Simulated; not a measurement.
MgSiN2 in space group Pna2_1 (No. 33; Mg on 4a, Si on 4a, N on 4a, N on 4a), r²SCAN in a plane-wave PAW code, all energies at zero smearing, with the estimated change up to a 700 eV cutoff added, with one set of potentials and settings (totals compare only within such a set). Cell of 16 atoms (4 Mg, 4 Si, 8 N): -13362.319 eV.

| element | reference phase | E (eV/atom) |
|---|---|---|
| Mg | P6_3/mmc, 2 atoms in the cell | -1926.4086 |
| Si | Fd-3m, 2 atoms in the cell | -639.0667 |
| N | Pa-3, 8 atoms in the cell | -384.8315 |

Formation energy per atom, worked out: (-13362.319 − 4×(-1926.4086) − 4×(-639.0667) − 8×(-384.8315))/16 = -1.360 eV/atom (-131 kJ per mol of atoms), at 0 K, without zero-point energy or fitted corrections.

Symmetry was held in the r²SCAN relaxation. The references are the lowest solids computed at this level, not always the standard phases (solids in place of the gases).

Potentials: the later of the program's two PAW sets.
